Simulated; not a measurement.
Task: Each is relaxed and computed with DFT-PBE with PAW potentials. Which is the only one with a gap?
A) InSb, P4_2/mmc (In on 2c, Sb on 2e)
B) In2O3, bixbyite
C) InAs, rock salt
D) InP, CsCl type

Result: B, In2O3, bixbyite. In2O3: gap 0.94 eV; InAs: metal; InP: metal; InSb: metal. Constructed cells (a structure type filled with these elements, in neither database checked): InP, CsCl type; InSb, P4_2/mmc (In on 2c, Sb on 2e). Built on a structure type that need not be the filed one of that space group: InAs, rock salt. Not the usual ambient phase: InAs, rock salt; InP, CsCl type; InSb, P4_2/mmc (In on 2c, Sb on 2e). All cells were relaxed under the symmetry of their starts (and spin orders); stability against distortions was not tested throughout. Spin–orbit coupling is left out wherever it is not named.

Potentials: the later of the program's two PAW sets.
